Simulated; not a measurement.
W (bcc (W type), space group No. 229) at seven volumes, DFT-PBEsol with PAW potentials, scaled uniformly. One row is withheld.

```tsv
V (Å³/atom)	P (GPa)
14.283	?
14.754	22.90
15.225	10.61
15.696	0.00
16.166	-9.07
16.637	-16.80
17.108	-23.36
```

Problem. Fit the shown pressures and predict the withheld one.

Solution. P = (3/2)B₀(x^(7/2) − x^(5/2))[1 + (3/4)(B′ − 4)(x − 1)] with x = (V₀/V)^(2/3). Least squares on the six rows gives V₀ = 15.695 Å³/atom, B₀ = 325 GPa, B′ = 4.21. At V = 14.283, x = 1.0649 and P = 37.38 GPa. The run itself gave 37.13 GPa.

Space group Im-3m (bcc (W type)). The cell was relaxed with PBEsol under the symmetry of its start. The run is not spin-polarised. Spin–orbit coupling is left out wherever it is not named.

Potentials: the earlier of the program's two PAW sets. The files were generated under PBE; for other functionals the program regenerates the frozen cores, and for LDA and PBEsol the local potential too.
